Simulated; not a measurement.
The relaxed structure here is a generated cell of GePt3: the first start was made by placing the elements on the sites of a structure type, and the end was not matched to a known phase here, so it may be hypothetical.

A relaxed structure of GePt3. Space group Imma (No. 74). The numbers are results of r2SCAN (plane waves to 500 eV, PAW, scalar-relativistic), not measurements.

```cif
data_Ge4Pt12
_chemical_formula_sum 'Pt12 Ge4'
_space_group_name_H-M_alt 'Imma'
_space_group_IT_number 74
_space_group_name_Hall '-I 2b 2'
_cell_length_a 5.63306
_cell_length_b 8.01890
_cell_length_c 5.43595
_cell_angle_alpha 90.000
_cell_angle_beta 90.000
_cell_angle_gamma 90.000
loop_
_atom_site_label
_atom_site_type_symbol
_atom_site_symmetry_multiplicity
_atom_site_Wyckoff_symbol
_atom_site_fract_x
_atom_site_fract_y
_atom_site_fract_z
_atom_site_occupancy
Pt1 Pt 4 e 0.00000 0.25000 0.08780 1
Pt2 Pt 8 g 0.25000 0.53476 0.25000 1
Ge1 Ge 4 e 0.00000 0.25000 0.53372 1
```
(The calculation used a cell of 8 atoms; values per cell refer to that cell.)

```json
{
 "volume_per_atom": "15.35 Å³",
 "band_gap": "zero (metallic)",
 "Density of states at the Fermi level": "about 0.18 states/eV/atom (0.05 eV Fermi–Dirac broadening, 10×10×10 k-mesh)",
 "shortest_distances": "Ge–Pt 2.42 Å; Pt–Pt 2.77 Å",
 "k-mesh": "10×10×10"
}
```

Band energies at high-symmetry points (eV from the Fermi level; labels of this space group; no spin-orbit coupling), from −5 eV up to 5.0 eV:

| point | energies |
|---|---|
| Γ | -4.61 -4.53 -4.06 -3.89 -3.83 -3.54 -3.51 -3.11 -2.97 -2.86 -2.85 -2.84 -2.81 -2.77 -1.94 -1.75 -1.74 -1.74 -1.64 -1.06 -0.36 -0.32 -0.27 -0.05 0.24 0.32 1.25 1.41 1.80 3.95 4.10 4.26 |
| X | -4.93 -4.80 -4.69 -4.62 -4.54 -4.16 -3.87 -3.77 -3.68 -3.44 -3.09 -2.99 -2.85 -2.75 -2.61 -2.38 -2.35 -1.89 -1.66 -1.57 -1.29 -1.17 -1.16 0.18 0.91 1.02 2.03 3.49 4.24 4.57 |
| F0 | -4.98 -4.87 -4.84 -4.63 -4.22 -4.16 -3.98 -3.86 -3.82 -3.58 -3.56 -3.43 -2.77 -2.71 -2.54 -2.31 -2.19 -1.61 -1.48 -1.45 -1.36 -1.26 -1.07 -0.35 0.94 1.38 1.93 2.63 3.17 3.98 4.99 |
| Σ0 | -4.98 -4.87 -4.84 -4.63 -4.22 -4.16 -3.98 -3.86 -3.82 -3.58 -3.56 -3.43 -2.77 -2.71 -2.54 -2.31 -2.19 -1.61 -1.48 -1.45 -1.36 -1.26 -1.07 -0.35 0.94 1.38 1.93 2.63 3.17 3.98 4.99 |
| Λ0 | -4.80 -4.62 -4.57 -4.14 -3.98 -3.93 -3.76 -3.21 -2.97 -2.88 -2.79 -2.52 -2.47 -2.33 -2.13 -1.97 -1.67 -1.58 -1.47 -1.30 -1.12 -0.34 0.97 1.77 2.52 3.22 3.36 4.41 4.81 4.82 |
| G0 | -4.80 -4.62 -4.57 -4.14 -3.98 -3.93 -3.76 -3.21 -2.97 -2.88 -2.79 -2.52 -2.47 -2.33 -2.13 -1.97 -1.67 -1.58 -1.47 -1.30 -1.12 -0.34 0.97 1.77 2.52 3.22 3.36 4.41 4.81 4.82 |
| R | -4.90 -4.74 -4.73 -4.36 -4.24 -4.09 -3.86 -3.81 -3.72 -3.69 -3.46 -3.40 -3.21 -3.14 -2.82 -2.44 -2.37 -2.36 -2.00 -1.66 -1.58 -1.32 -1.29 -0.15 0.70 0.76 2.31 3.25 3.69 |
| W | -4.76 -4.76 -4.56 -4.56 -4.27 -4.27 -3.83 -3.83 -3.59 -3.59 -3.28 -3.28 -3.17 -3.17 -2.85 -2.85 -2.17 -2.17 -1.72 -1.72 -1.39 -1.39 -0.94 -0.94 1.37 1.37 2.19 2.19 3.91 3.91 |

No spin polarisation in the result.

The run could not lose the symmetry of its start: the end is stationary, and may be a saddle point rather than a minimum.
